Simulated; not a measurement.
Starting cell, Rb2NaSbF6 (space group Fm-3m):

```
CELL_PARAMETERS angstrom
      0.00000     4.34082     4.34082
      4.34082     0.00000     4.34082
      4.34082     4.34082     0.00000
ATOMIC_POSITIONS crystal
  Rb 0.75000 0.75000 0.75000
  Rb 0.25000 0.25000 0.25000
  Na 0.50000 0.50000 0.50000
  Sb 0.00000 0.00000 0.00000
  F  0.75097 0.24903 0.24903
  F  0.24903 0.75097 0.75097
  F  0.24903 0.75097 0.24903
  F  0.75097 0.24903 0.75097
  F  0.24903 0.24903 0.75097
  F  0.75097 0.75097 0.24903
```

The atoms are displaced by Q × the pattern below (from a DFPT mode at Γ, largest move 1; Q in Å), at fixed cell. It is one choice among 3 degenerate patterns.

| atom | x | y | z |
|---|---|---|---|
| Rb1 | 0.000 | 0.000 | 1.000 |
| Rb2 | 0.000 | 0.000 | -1.000 |
| F5 | 0.000 | 0.347 | 0.000 |
| F6 | 0.000 | -0.347 | 0.000 |
| F7 | 0.347 | 0.000 | 0.000 |
| F8 | -0.347 | 0.000 | 0.000 |

Atoms not listed stay in place.

Computed with LDA (plane waves to 420 eV, PAW, scalar-relativistic). k mesh 7×7×7 (Γ-centred), Fermi-Dirac smearing 0.05 eV. Rb2NaSbF6 was relaxed with its symmetry unable to fall, and this cubic structure is a saddle point: three other modes at Γ are imaginary (68i cm⁻¹). Spin-orbit coupling is left out, though Sb is heavy. This structure of Rb2NaSbF6 comes from the Materials Project and wasn't matched to a measured cell, so whether it has been observed is unchecked.

| Q (Å) | −dE/dQ from forces (eV/Å) |
|---|---|
| -0.100 | 0.255 |
| -0.083 | 0.208 |
| -0.067 | 0.163 |
| -0.050 | 0.121 |
| -0.033 | 0.080 |
| -0.017 | 0.040 |
| 0.000 | 0.000 |
| 0.017 | -0.040 |
| 0.033 | -0.080 |
| 0.050 | -0.121 |
| 0.067 | -0.163 |
| 0.083 | -0.208 |
| 0.100 | -0.255 |

Task: What harmonic wavenumber does the curvature at Q = 0 give?

Result: 60 cm⁻¹. E″ = 2.37 eV/Å², M = Σ mᵢ|uᵢ|² = 180.1 u, ν̃ = 521.5·√(|E″|/M).

(For displaced atoms, the force is minus the slope of the energy, and its curvature is a force constant, which sets phonon frequencies.)
